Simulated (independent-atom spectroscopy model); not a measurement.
## X-ray reflectivity of Rh / Al₂O₃

Model calculation of the specular X-ray reflectivity by Parratt recursion with Névot-Croce roughness and Henke factors; no beam divergence or background; θ is the grazing angle of incidence, not 2θ. Photon energy 8047.8 eV; layers from the top.

| layer | density (g/cm³) | thickness (nm) | roughness of its top (nm) |
| --- | --- | --- | --- |
| Rh | 11.41 | 2.68 | 0.37 |
| Al₂O₃ | 3.95 | substrate | 0.69 |

(θ (°), log₁₀ R): (0.100, -0.02), (0.150, -0.03), (0.200, -0.04), (0.250, -0.06), (0.300, -0.30), (0.350, -0.56), (0.400, -0.74), (0.450, -0.88), (0.500, -1.02), (0.550, -1.15), (0.600, -1.27), (0.650, -1.39), (0.700, -1.51), (0.750, -1.63), (0.800, -1.75), (0.850, -1.87), (0.900, -1.99), (0.950, -2.11), (1.000, -2.24), (1.050, -2.37), (1.100, -2.50), (1.150, -2.63), (1.200, -2.77), (1.250, -2.91), (1.300, -3.06), (1.350, -3.20), (1.400, -3.35), (1.450, -3.49), (1.500, -3.62), (1.550, -3.75), (1.600, -3.85), (1.650, -3.94), (1.700, -4.01), (1.750, -4.07), (1.800, -4.12), (1.850, -4.15), (1.900, -4.19), (1.950, -4.22), (2.000, -4.26), (2.050, -4.30), (2.100, -4.34), (2.150, -4.39), (2.200, -4.44), (2.250, -4.49), (2.300, -4.55), (2.350, -4.61), (2.400, -4.67), (2.450, -4.74), (2.500, -4.81), (2.550, -4.88), (2.600, -4.95), (2.650, -5.02), (2.700, -5.10), (2.750, -5.17), (2.800, -5.24), (2.850, -5.32), (2.900, -5.39), (2.950, -5.46), (3.000, -5.53), (3.050, -5.60)

The reflectivity stays below one half from 0.35° on. Away from its ends the grid shows no minima deeper than 0.02 in log₁₀ R, and log₁₀ R is -5.6 at 3.05°.
